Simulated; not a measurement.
Geometry optimisation: input, command and trajectory.

```yaml
crystal:
  lattice:
    - [7.1223577504, 0.0, 0.0]
    - [-3.5611788752, 6.1681427466, 0.0]
    - [0.0, 0.0, 5.7167910197]
  atoms:
    - { symbol: Te, position: [0.833, 0.666, 0.25] }
    - { symbol: Te, position: [0.167, 0.833, 0.75] }
    - { symbol: Te, position: [0.334, 0.167, 0.25] }
    - { symbol: Te, position: [0.167, 0.334, 0.75] }
    - { symbol: Te, position: [0.833, 0.167, 0.25] }
    - { symbol: Te, position: [0.666, 0.833, 0.75] }
    - { symbol: Au, position: [0.3333333333, 0.6666666667, 0.25] }
    - { symbol: Au, position: [0.6666666667, 0.3333333333, 0.75] }
basis:
  ecutwfc: 420
kpoints:
  mp_grid: { grid: [3, 3, 4] }
hamiltonian:
  xc: pbe
scf:
  occupations: { method: gaussian, width: 0.1 }
  lower_state_search: "off"
output:
  forces: true
  stress: true
  eigenvalues: true
relax:
  adjacent_minimum: "off"
  f_tol: 0.04
  max_steps: 70
  cell: { stress_tol: 0.4 }
```

```bash
dft run input.yaml --threads 1 --pin off --max-ram 2560MiB --backend cpu --events-out ev --progress --plain --runs-dir out
```

Theory: DFT PBE, scalar-relativistic, plane waves, PAW.

Of 11 frames 10 are shown, positions in Å and forces in eV/Å; the SCF threshold varies from step to step. Steps run on the plane waves of an earlier cell, with a Pulay correction in the pressure. The basis is chosen afresh for the last frame, the zero of the energies, and at times for earlier ones too; energy and pressure step there, also at an unchanged geometry. Here that happened at step 11 (-3 meV/atom, 0.2 GPa); the frames before carry an error of that size.

```xyz
8
Lattice="7.1224 0.0000 0.0000 -3.5612 6.1681 0.0000 0.0000 0.0000 5.7168" Properties=species:S:1:pos:R:3:forces:R:3 pbc="T T T" step=1 free_energy_over_end_meV_per_atom=428.83 pressure_GPa=-7.00
Te    3.5612    4.1080    1.4292    0.0000   -0.2685    0.0000
Te   -1.7770    5.1381    4.2876    0.2325   -0.1342    0.0000
Te    1.7842    1.0301    1.4292    0.2325    0.1342    0.0000
Te    0.0000    2.0602    4.2876    0.0000    0.2685    0.0000
Te    5.3382    1.0301    1.4292   -0.2325    0.1342    0.0000
Te    1.7770    5.1381    4.2876   -0.2325   -0.1342    0.0000
Au    0.0000    4.1121    1.4292    0.0000    0.0000    0.0000
Au    3.5612    2.0560    4.2876    0.0000    0.0000    0.0000
8
Lattice="6.9007 0.0000 0.0000 -3.4504 5.9762 0.0000 0.0000 0.0000 5.4362" Properties=species:S:1:pos:R:3:forces:R:3 pbc="T T T" step=2 free_energy_over_end_meV_per_atom=292.29 pressure_GPa=-4.02
Te    3.4504    3.9486    1.3590    0.0000   -0.3584    0.0000
Te   -1.6944    4.9624    4.0771    0.3103   -0.1792    0.0000
Te    1.7560    1.0138    1.3590    0.3103    0.1792    0.0000
Te    0.0000    2.0276    4.0771    0.0000    0.3584    0.0000
Te    5.1447    1.0138    1.3590   -0.3103    0.1792    0.0000
Te    1.6944    4.9624    4.0771   -0.3103   -0.1792    0.0000
Au    0.0000    3.9841    1.3590    0.0000    0.0000    0.0000
Au    3.4504    1.9921    4.0771    0.0000    0.0000    0.0000
8
Lattice="6.7989 0.0000 0.0000 -3.3994 5.8880 0.0000 0.0000 0.0000 5.1618" Properties=species:S:1:pos:R:3:forces:R:3 pbc="T T T" step=3 free_energy_over_end_meV_per_atom=234.65 pressure_GPa=0.17
Te    3.3994    3.8272    1.2904    0.0000   -0.1617    0.0000
Te   -1.6147    4.8576    3.8713    0.1400   -0.0808    0.0000
Te    1.7847    1.0304    1.2904    0.1400    0.0808    0.0000
Te    0.0000    2.0608    3.8713    0.0000    0.1617    0.0000
Te    5.0142    1.0304    1.2904   -0.1400    0.0808    0.0000
Te    1.6147    4.8576    3.8713   -0.1400   -0.0808    0.0000
Au    0.0000    3.9253    1.2904    0.0000    0.0000    0.0000
Au    3.3994    1.9627    3.8713    0.0000    0.0000    0.0000
8
Lattice="6.8756 0.0000 0.0000 -3.4378 5.9545 0.0000 0.0000 0.0000 5.0018" Properties=species:S:1:pos:R:3:forces:R:3 pbc="T T T" step=4 free_energy_over_end_meV_per_atom=223.68 pressure_GPa=1.45
Te    3.4378    3.8313    1.2504    0.0000   -0.0508    0.0000
Te   -1.5991    4.8929    3.7513    0.0440   -0.0254    0.0000
Te    1.8387    1.0616    1.2504    0.0440    0.0254    0.0000
Te    0.0000    2.1231    3.7513    0.0000    0.0508    0.0000
Te    5.0369    1.0616    1.2504   -0.0440    0.0254    0.0000
Te    1.5991    4.8929    3.7513   -0.0440   -0.0254    0.0000
Au    0.0000    3.9696    1.2504    0.0000    0.0000    0.0000
Au    3.4378    1.9848    3.7513    0.0000    0.0000    0.0000
8
Lattice="7.1461 0.0000 0.0000 -3.5731 6.1887 0.0000 0.0000 0.0000 4.7211" Properties=species:S:1:pos:R:3:forces:R:3 pbc="T T T" step=5 free_energy_over_end_meV_per_atom=178.06 pressure_GPa=2.35
Te    3.5731    3.9155    1.1803    0.0000    0.3792    0.0000
Te   -1.6044    5.0521    3.5409   -0.3284    0.1896    0.0000
Te    1.9687    1.1366    1.1803   -0.3284   -0.1896    0.0000
Te    0.0000    2.2732    3.5409    0.0000   -0.3792    0.0000
Te    5.1775    1.1366    1.1803    0.3284   -0.1896    0.0000
Te    1.6044    5.0521    3.5409    0.3284    0.1896    0.0000
Au    0.0000    4.1258    1.1803    0.0000    0.0000    0.0000
Au    3.5731    2.0629    3.5409    0.0000    0.0000    0.0000
8
Lattice="7.8139 0.0000 0.0000 -3.9070 6.7670 0.0000 0.0000 0.0000 4.1871" Properties=species:S:1:pos:R:3:forces:R:3 pbc="T T T" step=7 free_energy_over_end_meV_per_atom=19.79 pressure_GPa=0.04
Te    3.9070    4.3290    1.0468    0.0000   -0.1020    0.0000
Te   -1.7955    5.5480    3.1403    0.0884   -0.0510    0.0000
Te    2.1114    1.2190    1.0468    0.0884    0.0510    0.0000
Te    0.0000    2.4381    3.1403    0.0000    0.1020    0.0000
Te    5.7025    1.2190    1.0468   -0.0884    0.0510    0.0000
Te    1.7955    5.5480    3.1403   -0.0884   -0.0510    0.0000
Au    0.0000    4.5114    1.0468    0.0000    0.0000    0.0000
Au    3.9070    2.2557    3.1403    0.0000    0.0000    0.0000
8
Lattice="8.0662 0.0000 0.0000 -4.0331 6.9855 0.0000 0.0000 0.0000 3.9049" Properties=species:S:1:pos:R:3:forces:R:3 pbc="T T T" step=8 free_energy_over_end_meV_per_atom=12.80 pressure_GPa=2.09
Te    4.0331    4.4347    0.9762    0.0000    0.1966    0.0000
Te   -1.8240    5.7101    2.9287   -0.1702    0.0983    0.0000
Te    2.2091    1.2754    0.9762   -0.1702   -0.0983    0.0000
Te    0.0000    2.5508    2.9287    0.0000   -0.1966    0.0000
Te    5.8571    1.2754    0.9762    0.1702   -0.0983    0.0000
Te    1.8240    5.7101    2.9287    0.1702    0.0983    0.0000
Au    0.0000    4.6570    0.9762    0.0000    0.0000    0.0000
Au    4.0331    2.3285    2.9287    0.0000    0.0000    0.0000
8
Lattice="8.0000 0.0000 0.0000 -4.0000 6.9282 0.0000 0.0000 0.0000 4.0514" Properties=species:S:1:pos:R:3:forces:R:3 pbc="T T T" step=9 free_energy_over_end_meV_per_atom=3.19 pressure_GPa=-0.21
Te    4.0000    4.4208    1.0128    0.0000   -0.0496    0.0000
Te   -1.8285    5.6745    3.0385    0.0429   -0.0248    0.0000
Te    2.1715    1.2537    1.0128    0.0429    0.0248    0.0000
Te    0.0000    2.5074    3.0385    0.0000    0.0496    0.0000
Te    5.8285    1.2537    1.0128   -0.0429    0.0248    0.0000
Te    1.8285    5.6745    3.0385   -0.0429   -0.0248    0.0000
Au    0.0000    4.6188    1.0128    0.0000    0.0000    0.0000
Au    4.0000    2.3094    3.0385    0.0000    0.0000    0.0000
8
Lattice="8.0595 0.0000 0.0000 -4.0298 6.9797 0.0000 0.0000 0.0000 4.0095" Properties=species:S:1:pos:R:3:forces:R:3 pbc="T T T" step=10 free_energy_over_end_meV_per_atom=2.57 pressure_GPa=-0.18
Te    4.0298    4.4446    1.0024    0.0000    0.0104    0.0000
Te   -1.8343    5.7122    3.0071   -0.0090    0.0052    0.0000
Te    2.1955    1.2676    1.0024   -0.0090   -0.0052    0.0000
Te    0.0000    2.5351    3.0071    0.0000   -0.0104    0.0000
Te    5.8640    1.2676    1.0024    0.0090   -0.0052    0.0000
Te    1.8343    5.7122    3.0071    0.0090    0.0052    0.0000
Au    0.0000    4.6532    1.0024    0.0000    0.0000    0.0000
Au    4.0298    2.3266    3.0071    0.0000    0.0000    0.0000
8
Lattice="8.0595 0.0000 0.0000 -4.0298 6.9797 0.0000 0.0000 0.0000 4.0095" Properties=species:S:1:pos:R:3:forces:R:3 pbc="T T T" step=11 free_energy_over_end_meV_per_atom=0.00 pressure_GPa=0.04
Te    4.0298    4.4446    1.0024    0.0000    0.0097    0.0000
Te   -1.8343    5.7122    3.0071   -0.0084    0.0049    0.0000
Te    2.1955    1.2676    1.0024   -0.0084   -0.0049    0.0000
Te    0.0000    2.5351    3.0071    0.0000   -0.0097    0.0000
Te    5.8640    1.2676    1.0024    0.0084   -0.0049    0.0000
Te    1.8343    5.7122    3.0071    0.0084    0.0049    0.0000
Au    0.0000    4.6532    1.0024    0.0000    0.0000    0.0000
Au    4.0298    2.3266    3.0071    0.0000    0.0000    0.0000
```

The start puts this composition into another compound's structure type, which needn't suit it. At the end the space group is P6_3/mmc (tolerance 0.05 Å).

It took 98 s on 1 thread of AMD EPYC 7R43 64-Core Processor (Zen 3), with other jobs on the host, peak memory 0.63 GiB.

The k mesh is coarse. Spin–orbit coupling is left out, which can shift energies with elements as heavy as these.